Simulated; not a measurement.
## Data sheet: TbGa₂ (DFT)

TbGa2:
```xyz
3
Lattice="4.1864 0.0000 0.0000 -2.0932 3.6255 0.0000 0.0000 0.0000 4.1544" Properties=species:S:1:pos:R:3 pbc="T T T"
Tb     0.0000     0.0000     0.0000
Ga     0.0000     2.4170     2.0772
Ga     2.0932     1.2085     2.0772
```
The run started spin-polarised and ended ferromagnetic.

Space group P6/mmm (No. 191); conventional cell a = b = 4.186 Å, c = 4.154 Å, α = β = 90.00°, γ = 120.00°.

Method: r²SCAN in a plane-wave PAW code. The cell and atoms are relaxed at this level. Other levels are named where they apply.

Cell and energy:

```yaml
volume_per_atom: 21.02 Å³
density: 7.86 g/cm³
```

Electronic structure:

```yaml
electronic_character: metallic (no gap)
Density of states at the Fermi level: 0.41 states/eV per atom (mean over ±0.08 eV)
```

Magnetism:

```yaml
magnetic_order: ferromagnetic
net_moment: 2.05 μB per atom
```

The workflow started from a Materials Project entry (that database holds measured and hypothetical structures alike); the Crystallography Open Database files this formula in space group No. 191, but the cells were not matched. Its standing as an ambient phase is unchecked. The cell keeps a stress of up to 0.2 GPa. The r²SCAN relaxation kept the symmetry of its start; its stability against distortions is not shown here. Magnetic state: ferromagnetic, the only order run, not a proven ground state. The cell computed holds one magnetic atom, so no antiferromagnetic order was within reach. The 4f shell is in the valence, and the state reached may lie above the lowest one. Other orbital occupations within this spin state were not tried. No Hubbard U is applied. Axis ratios of metals converge slowly with the k-mesh, so a and c are less sure than the volume. Spin–orbit coupling is left out wherever it is not named.

Potentials: the later of the program's two PAW sets.
